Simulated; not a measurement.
ZnFe₂B₂: settings compared

Run with:

```bash
dft run input.yaml --threads 1 --pin off --max-ram 2560MiB --backend cpu --events-out ev --progress --plain --runs-dir out
```

input.yaml:

```yaml
crystal:
  lattice:
    - [-0.002341, 3.31152, 0.012646]
    - [3.331659, -0.002341, 0.004617]
    - [1.658532, 1.637806, -4.425115]
  atoms:
    - { symbol: Fe, position: [0.742127, 0.254669, 0.524303], spin: -0.8 }
    - { symbol: Zn, position: [0.246943, 0.743237, 0.508742] }
    - { symbol: Fe, position: [0.984625, 0.002394, 0.006436], spin: 2.9 }
    - { symbol: B, position: [0.395306, 0.356362, 0.253906] }
    - { symbol: B, position: [0.610409, 0.647128, 0.742709] }
kpoints:
  mp_grid: { grid: [6, 6, 4], shift: [0.0, 0.5, 0.5] }
magnetization:
  spin_polarized: true
scf:
  occupations: { method: fermi_dirac }
hamiltonian:
  pseudopotentials: { kind: paw }
  xc: pbe
  hubbard:
    sites: [{ species: Fe, l: d, u_eff: 1.79 }]
    projectors: all-electron-ortho-atomic
basis:
  ecutwfc: 420
output:
  forces: true
  stress: true
  eigenvalues: true
  write_density: true
  write_potential: true
  elf: true
  volumetric_format: npy
```

Origin of the cell: a cell with a point defect, so it need not be a known compound.

The smearing width isn't typed, so it takes its default of 0.1 eV.

Output of this run (shortened):

```
Fe: projections on atomic orbitals take those of the free atom [Ne] 3s2 3p6 3d6 4s2, of charge +0.00 (hamiltonian.pseudopotentials.projection_atoms); the dataset's partial waves leave at most […]
Zn: projections on atomic orbitals take those of the free atom [Ar] 3d10 4s2, of charge +0.00 (hamiltonian.pseudopotentials.projection_atoms); the dataset's partial waves leave at most 6.8e-7 […]
B: projections on atomic orbitals take those of the free atom [He] 2s2 2p1, of charge +0.00 (hamiltonian.pseudopotentials.projection_atoms); the dataset's partial waves leave at most 3.0e-9 o […]
Pseudopotentials: kind: paw
Pseudopotential: Fe, paw, valence charge 16, recommended cutoff 420 eV (normal), Fe.paw
Pseudopotential: Zn, paw, valence charge 12, recommended cutoff 420 eV (normal), Zn.paw
Pseudopotential: B, paw, valence charge 3, recommended cutoff 420 eV (normal), B.paw
Functional definition: PBE
  exchange = pbe_x(kappa = kappa, mu = beta*pi^2/3)
  correlation = pbe_c(beta = beta)
Crystal: 5 atoms, lattice volume = 48.916 Å³
Basis set: ecut = 420 eV, 971 PW (Γ), exchange–correlation on 48×48×72 points (8 copies of the dense FFT grid, shifted against one another)
[… 12 lines left out …]
Initial density: superposition of atomic densities (chi_scale 0.1, normalization cell)
Starting moments: Σ|m| = 3.7 μB on 2 of 5 sites
Functional: x = pbe(κ = 0.804, μ = 0.219515), c = pbe(β = 0.066725)
SCF iter   1: F=—  HF=-12589.463800 eV  Δρ=1.26e-1  dr2=2.82e1  dr2_m=8.26e-1  M=2.593 μB ∫|m|=4.314 μB
SCF iter   2: F=—  HF=-12588.503342 eV  Δρ=1.54e-1  dr2=3.00e1  dr2_m=4.91e-1  M=1.484 μB ∫|m|=3.099 μB  defer=35
SCF iter   3: F=—  HF=-12587.216138 eV  Δρ=7.34e-2  dr2=8.03e0  dr2_m=4.72e-1  M=2.315 μB ∫|m|=4.193 μB  defer=67
SCF iter   4: F=—  HF=-12586.538712 eV  Δρ=2.47e-2  dr2=1.25e0  dr2_m=9.89e-2  M=2.112 μB ∫|m|=4.020 μB  defer=47
SCF iter   5: F=—  HF=-12586.287323 eV  Δρ=1.11e-2  dr2=1.10e-1  dr2_m=1.14e-2  M=2.006 μB ∫|m|=3.993 μB  defer=48
[… 17 lines left out …]
SCF iter  23: F=—  HF=-12586.391445 eV  Δρ=2.78e-5  dr2=6.12e-7  dr2_m=5.71e-8  M=1.952 μB ∫|m|=4.148 μB  defer=63
SCF iter  24: F=—  HF=-12586.391446 eV  Δρ=3.69e-5  dr2=1.69e-6  dr2_m=6.03e-8  M=1.952 μB ∫|m|=4.148 μB  defer=63
SCF iter  25: F=—  HF=-12586.391446 eV  Δρ=1.66e-5  dr2=1.93e-7  dr2_m=1.94e-8  M=1.952 μB ∫|m|=4.148 μB  defer=63
SCF iter  26: F=—  HF=-12586.391446 eV  Δρ=1.47e-5  dr2=1.45e-7  dr2_m=1.54e-8  M=1.952 μB ∫|m|=4.148 μB
SCF iter  27: F=-12586.391446 eV  HF=-12586.391446 eV  Δρ=7.96e-6  dr2=6.02e-8  dr2_m=4.21e-9  M=1.952 μB ∫|m|=4.148 μB
SCF 1 converged in 27 iterations: F = -12586.391446 eV  dr2 = 6.02e-8
SCF converged after 27 iterations
Magnetization: 1.9524 μB (25.9762 up, 24.0238 down)
Absolute magnetization: 4.1523 μB (∫|ρ↑−ρ↓|, with the PAW one-centre terms)
Spin contamination: 0.9348 ħ² per cell (⟨S²⟩ above its minimum at these occupations)
Per-site moments (μB) at R_I (Å): [(-0.766351, 0.794478), (-0.018559, 0.781197), (2.923191, 1.021888), (-0.029619, 0.815776), (0.007929, 0.781197)]
Free energy (F): -12586.391446 eV
Harris-Foulkes:  -12586.391446 eV  (|F-HF|=3.99e-8)
Internal energy: -12586.324460 eV  (E = F + TS)
E sigma→0 (E₀):  -12586.357953 eV
Entropy (-TS):   -0.066987 eV (-13.397 meV/atom)
Fermi energy:    15.261978 eV
--- Per-component energies (eV) ---
  E_band       = -399.269073
  E_kinetic    = 934.107962
  E_local      = -6586.168027  (includes V_loc(G=0)·N_el)
  E_nonlocal   = 1068.765696
  E_hartree    = 2806.072420
  E_xc         = -441.043013
  E_vxc        = -436.960378  (∫ρ·V_xc dr)
  E_hubbard    = 2.840002  (on-site DFT+U / exact-exchange correction)
  E_vhub       = -6.617280  (the Hubbard potential's part of the band-sum identity)
  E_paw        = -4709.171447  (= ΣΔE_a)
  E_vpaw       = -984.552807  (= ΣTr[D̂ρ^β])
  E_aug_tail   = 0.001447  (compensation charges beyond the density's cutoff)
  E_ewald      = -5661.729500
  E_smearing   = -0.066987  (= −TS)
[… 4 lines left out …]
  atom   2  Zn     0.234230    -0.992768     0.780345
  atom   3  Fe    -0.040155    -0.086625    -0.344809
  atom   4  B      0.819721    -0.241595     2.819579
  atom   5  B      0.040013     1.327482    -4.418076
  max |Σ_I F_I| component: 2.60e-5 eV/Å
--- Stress (GPa, compression-positive) ---
       21.613828       0.542812       3.072390
        0.542745      22.199446      -5.447448
        3.072483      -5.447325       2.528158
  P = ⅓ Tr σ = 15.4471 GPa (154.471 kbar)
Occupation matrices written to <dir>
```

The same input was run again with these changes:

1. `hamiltonian.dispersion` default → d4; `scf.n_extra_bands` default → 16
2. `scf.mixing.algorithm` default → msr1; `scf.mixing.beta` default → 0.1; `scf.mixing.ndim` default → 16; `hamiltonian.dispersion` default → d3bjatm; `scf.n_extra_bands` default → 32
3. `scf.occupations.method` fermi_dirac → tetrahedron; `basis.xc_grid` default → 4
4. `kpoints.mp_grid.grid` [6, 6, 4] → [0, 6, 4]; `scf.max_iter` default → 50

```tsv
run	end	SCF iterations	P (GPa)	max force component (eV/Å)	moment (μB)	ΔE(σ→0) (meV/atom)
base	converged	27	15.45	4.418	1.95	0
1	converged	28	9.73	4.407	1.95	–
2	converged	28	10.94	4.425	1.95	–
3	converged	28	15.12	4.371	1.96	0.17
4	input refused	0	–	–	–	–
```

Energies are compared only where functional, datasets, charge and starting cell are the same.

Caveats of the base run: one start, so the magnetic state may not be the lowest; the k mesh is coarse if the cell is a metal.

Run 3: forces and stress under tetrahedra may miss the slope of the energy.

Time of the base run: 46 s on 1 thread of Intel(R) Xeon(R) 6975P-C (Granite Rapids), with other jobs on the host, peak memory 0.58 GiB, from the program's own first density.
